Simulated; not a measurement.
**HSE06 gap against PBE gap: a fit and a prediction**

The table holds PBE gap and HSE06 gap of 7 crystals, one entry left out.

Computed with a plane-wave PAW program. the PBE gap: PBE, on the PBE cell; the HSE06 gap: HSE06, on the PBE cell. The D3 dispersion term is added in values of the rows GaS, GeTe.

Started from generated or typed cells, with no claim that the phase is known: 4H-BN; 4H-ZnO. Runs started from generated or typed cells of the structure named: HfO2; 3C-SiC. Over 15 meV/atom above the lowest phase of their formula at hand: 4H-BN (68 meV/atom, r²SCAN, against a layered BN phase without a dispersion term, so the order of the two isn't settled), HfO2 (48 meV/atom, r²SCAN). Known as high-temperature phases, here as static cells: HfO2. Spin–orbit coupling is left out unless named; in separate runs it moves the gap by GeTe −0.14 eV (PBE); it moves the gap of LaAlO3, GaS, HfO2 by under 0.05 eV.

```csv
crystal,PBE gap (eV),HSE06 gap (eV)
LaAlO3 (R-3c),4.02,?
GaS (P6₃/mmc),1.56,2.25
4H-BN,5.50,6.88
4H-ZnO,0.69,2.37
GeTe (R3m),0.55,0.83
HfO2 (P4₂/nmc),4.67,6.31
3C-SiC,1.37,2.24
```

Question: Use the 6 complete rows to fit a straight line of HSE06 gap on PBE gap, then estimate HSE06 gap for LaAlO3.

Answer: Means: x̄ = 2.39, ȳ = 3.48. Sums of products about the means: Sxx = 22.88, Sxy = 26.08. Slope k = 26.08/22.88 = 1.14; intercept c = 3.48 − (1.14) × 2.39 = 0.755; r² = 0.96. For LaAlO3, x = 4.02, so y = 0.755 + (1.14) × 4.02 = 5.338, or 5.34 eV.

Against the calculation: The calculation gives 5.52 eV, 3 % above the estimate. The fitted rows scatter by 0.54 eV (standard error of the fit), so this miss is within the scatter; the row farthest from the line is 4H-ZnO. The usual reason for the trend: both levels see the same bonding; the dearer one adds an opening that grows slowly with the gap. The line is a summary of these rows, no law.

Where several phases of a formula are at hand, those over 0.1 eV/atom above the lowest were not drawn (by r²SCAN where it compared them, else by the largest value; for this limit, a layered or molecular lowest phase counts only with a dispersion term); other phases could lie lower still. Crystals of Pb, Bi, Tl or Hg, those whose gap spin–orbit coupling moves by over 0.3 eV, and those of Te, I or Sb with no such test at hand were not drawn. The rows are a sample with a lean to familiar crystals, kept because the fitted rows follow a line with r² over 0.75 in the expected sense, which many samples do not; the withheld row is never an end of the range. Limits of the draw: first gap over 0.2 eV; no magnets, V to Ni, Ru, Rh, Os or Ir; no unfamiliar magnets, and cubic perovskites only if shown or known to be stable. As a rule kept out of such tables: 4f compounds, open-shell compounds run without a Hubbard term, cells found unstable in the tests at hand, cells close to a higher symmetry, and runs set to a pressure or over 12 % in volume from the crystal's fullest run.
